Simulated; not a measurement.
MgO:
```cif
data_MgO
_chemical_formula_sum 'Mg1 O1'
_space_group_name_H-M_alt 'P 1'
_space_group_IT_number 1
_cell_length_a 2.98042
_cell_length_b 2.98042
_cell_length_c 2.98042
_cell_angle_alpha 60.000
_cell_angle_beta 60.000
_cell_angle_gamma 60.000
loop_
_space_group_symop_operation_xyz
  'x, y, z'
loop_
_atom_site_label
_atom_site_type_symbol
_atom_site_fract_x
_atom_site_fract_y
_atom_site_fract_z
_atom_site_occupancy
Mg1 Mg 0.00000 0.00000 0.00000 1
O1 O 0.50000 0.50000 0.50000 1
```

Relaxed with PBEsol. PBEsol in a plane-wave PAW code gives a gap of 4.62 eV.

What gap does HSE06 give on the same cell (PAW)?

6.46 eV, 1.84 eV more. The hybrid was solved on a coarser mesh and at special points; its gap is the smallest among all of these.

```csv
k,v1 PBEsol,c1 PBEsol,v1 HSE06,c1 HSE06
Γ,0.00,4.62,0.00,6.46
X,-1.35,8.95,…,…
L,-0.65,7.74,…,…
W,-1.78,11.49,…,…
K,-1.15,9.93,…,…
```

Top valence (v1) and lowest conduction level (c1) in eV from each method's valence maximum (which need not be a listed point): supply the withheld HSE06 values.


- K, v1 HSE06: -1.23
- K, c1 HSE06: 11.94
- X, v1 HSE06: -1.45
- X, c1 HSE06: 10.87
- L, v1 HSE06: -0.71
- L, c1 HSE06: 9.68
- W, v1 HSE06: -1.88
- W, c1 HSE06: 13.65

Cost on shared cores: the PBEsol run (SCF on a 11×11×11 mesh, then bands and DOS) roughly 7 core-seconds, the HSE06 run (SCF on 8×8×8, then a few points) about 60 core-seconds (a rough figure); the tasks are unlike.

Space group Fm-3m (rock salt). The PBEsol relaxation kept the symmetry of its start; phonons on a q-mesh show no instability. The volume moved by -16 % from the start of the relaxation.

Potentials: the earlier of the program's two PAW sets. The files were generated under PBE; for other functionals the program regenerates the frozen cores, and for LDA and PBEsol the local potential too.
